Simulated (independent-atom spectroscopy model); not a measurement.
# Microprobe k-ratios of Sr₅Si₃

Material: Sr₅Si₃, density 3.409 g/cm³ (from a cell in the Crystallography Open Database). k-ratios are calculated against notional pure-element standards by Monte Carlo with 8000 tracks; absorption is included, secondary fluorescence is not, and H to Be give no line.

Beam 5 keV at normal incidence, take-off angle 40°.

```csv
line,mass share (%),k-ratio,k / mass fraction,escaping fraction,mean depth (nm)
Sr Lα,83.9,0.791,0.94,0.97,72
Si Kα,16.1,0.202,1.25,0.97,73
```

Run: 0.14 s of CPU time on 1 thread of Intel(R) Xeon(R) Processor @ 2.60GHz (shared host), peak memory 0.87 GiB. The time includes the standards where they had not yet been cached.
